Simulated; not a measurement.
The elements of this relaxed trial crystal are hidden behind letters.

```
lattice vectors (Å)
   3.0247    0.0000    0.0000
  -1.5123    2.6194    0.0000
   0.0000    0.0000    4.8384
fractional positions
X 0.3333 0.6667 0.7593
X 0.6667 0.3333 0.2407
Z 0.0000 0.0000 0.0000
```

These are results of an electronic-structure code, DFT PBE+D3(BJ), scalar-relativistic, plane waves, PAW, not measurements. The final run on the 3-atom cell used 420 eV, a Γ-centred 18×18×10 mesh, 0.10 eV smearing and no spin polarisation.

- Space group: P-3m1 (No. 164)
- Conventional cell: a = 3.025 Å, c = 4.838 Å
- Volume per atom: 12.78 Å³
- Density: 4.67 g/cm³
- Gap on the 18×18×10 mesh of the 3-atom cell: 0 eV (a metal)

Energies are uncorrected and count from the elements' standard states at the same level.

Task: X is a d-block element of period 4 and Z is a p-block element of period 2. Which elements are they?

Result: X = Ti, Z = C, so the formula is Ti2C, here in the anti-cadmium iodide type. Density times volume gives a mean mass of 4.67 × 12.78/1.6605 = 35.9 u per atom, and this set has 35.9 u. Among the elements that the hints allow, noble gases aside, only these give it. Around Ti lie 3 C at 2.10 Å and 12 Ti at 2.91–3.06 Å; C has 6 Ti at 2.10 Å.

A structure relaxed within its symmetry needn't be a true minimum.

Wall times with 3 atoms in the input, where recorded: PBE+D3(BJ) single point, 1 s; PBE+D3(BJ) cell relaxation (2 runs), 8.6 to 45 s each. They ran on one thread of Arm Neoverse V2. The times give a sense of scale, and aren't a controlled comparison. The hosts were shared, and the program was a development build.
